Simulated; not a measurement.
AlN (wurtzite, P6_3mc) at seven volumes, PBE (plane waves, PAW), shape and atoms relaxed at each. One row is withheld.

```
V (Å³/atom)  P (GPa)  gap on the k-mesh (eV)
-----------  -------  ----------------------
9.687          21.77                    4.82
10.007         13.43                    4.55
10.326             ?                       ?
10.646          0.00                    4.03
10.965         -5.38                    3.79
11.284        -10.03                    3.55
11.604        -14.03                    3.33
```

### Question
Fit the shown pressures and predict the withheld one.

### Answer
P = (3/2)B₀(x^(7/2) − x^(5/2))[1 + (3/4)(B′ − 4)(x − 1)] with x = (V₀/V)^(2/3). Least squares on the six rows gives V₀ = 10.646 Å³/atom, B₀ = 192 GPa, B′ = 3.85. At V = 10.326, x = 1.0206 and P = 6.21 GPa. The run itself gave 6.22 GPa.

### Question
Do the same for the gap.

### Answer
A parabola in y = ln(V/V₀) gives E_g = 4.03 + (-8.3)y + (1)y² eV; at y = -0.0305 that is 4.28 eV. The run gave 4.29 eV.

The PBE relaxation kept the symmetry of its start; phonons on a q-mesh show no instability.

Potentials: the later of the program's two PAW sets.
